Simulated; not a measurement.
An input:

Input:
```yaml
crystal:
  lattice:
    - [3.4900324538, 0.0, 0.0]
    - [0.0, 3.4900324538, 0.0]
    - [0.0, 0.0, 6.3325042104]
  atoms:
    - { symbol: Hf, position: [0.0, 0.5, 0.8513033781] }
    - { symbol: Hf, position: [0.5, 0.0, 0.1486966219] }
    - { symbol: Au, position: [0.0, 0.5, 0.3720430645] }
    - { symbol: Au, position: [0.5, 0.0, 0.6279569355] }
kpoints:
  mp_grid: { grid: [12, 12, 7] }
  band_path:
    path:
      - [[0.0, 0.0, 0.0], [0.0, 0.5, 0.0], [0.5, 0.5, 0.0], [0.0, 0.0, 0.0], [0.0, 0.0, 0.5], [0.0, 0.5, 0.5], [0.5, 0.5, 0.5], [0.0, 0.0, 0.5]]  # Γ-X-M-Γ-Z-R-A-Z
      - [[0.0, 0.5, 0.0], [0.0, 0.5, 0.5]]  # X-R
      - [[0.5, 0.5, 0.0], [0.5, 0.5, 0.5]]  # M-A
    npoints: 12
hamiltonian:
  xc: r2scan
  pseudopotentials: { kind: paw }
scf:
  n_extra_bands: 8
  convergence: { dr2_threshold: 0.0000000001 }
  occupations: { method: gaussian, width: 0.1 }
checkpoint: { write: metal.run }
output:
  forces: true
  stress: true
  eigenvalues: true
  cutoff_correction: 700 eV
  dos:
    e_range: [-15.0, 12.0]
    de: 0.05
    nscf_kmesh: { grid: [18, 18, 10] }
    projected: { site_lists: { cell: [Au, Hf] } }
```

How many symmetry operations and irreducible k-points will the run report?

16 operations, 112 of 1008 k-points.

With a cutoff of 500 eV, how many plane waves at Γ?

1967.

It took very roughly 3 core-minutes on shared server cores.

Space group P4/nmm. The first step of the workflow began from a Materials Project structure, measured or hypothetical; the Crystallography Open Database copy checked does not list it. Its standing as an ambient phase is unchecked. Symmetry was held in the r²SCAN relaxation; its stability against distortions is not shown here. No spin polarisation was allowed. Scalar-relativistic: spin–orbit coupling is off unless named, which matters more the heavier the elements.

Potentials: the later of the program's two PAW sets.

The program is a plane-wave DFT code.
